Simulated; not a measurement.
Given:

AlAs:
```cif
data_Al2As2
_chemical_formula_sum 'Al2 As2'
_space_group_name_H-M_alt 'P 1'
_space_group_IT_number 1
_cell_length_a 4.00387
_cell_length_b 4.00387
_cell_length_c 6.57922
_cell_angle_alpha 90.000
_cell_angle_beta 90.000
_cell_angle_gamma 120.000
loop_
_space_group_symop_operation_xyz
  'x, y, z'
loop_
_atom_site_label
_atom_site_type_symbol
_atom_site_fract_x
_atom_site_fract_y
_atom_site_fract_z
_atom_site_occupancy
Al1 Al 0.33333 0.66667 0.00073 1
Al2 Al 0.66667 0.33333 0.50073 1
As1 As 0.33333 0.66667 0.37527 1
As2 As 0.66667 0.33333 0.87527 1
```

This is the PBEsol-relaxed structure.

Q: All from PBEsol (plane waves, PAW), unless another level is named. Estimate the Born charges (a third of the trace).

A: Al +2.16, As -2.16 e.

Q: And the electronic dielectric constant ε∞ (DFPT)?

A: 9.36 (xx = yy), 10.2 (zz).

Q: Next, the Bader charges?

A: Al +1.96, As -1.96 e.

Space group P6_3mc (wurtzite). The first step of the workflow began from a Materials Project structure, measured or hypothetical; the Crystallography Open Database copy checked does not list it. It is not the phase usual at ambient conditions (space group No. 216). The PBEsol relaxation kept the symmetry of its start; its stability against distortions is not shown here. Spin–orbit coupling is left out wherever it is not named.

Potentials: the later of the program's two PAW sets.
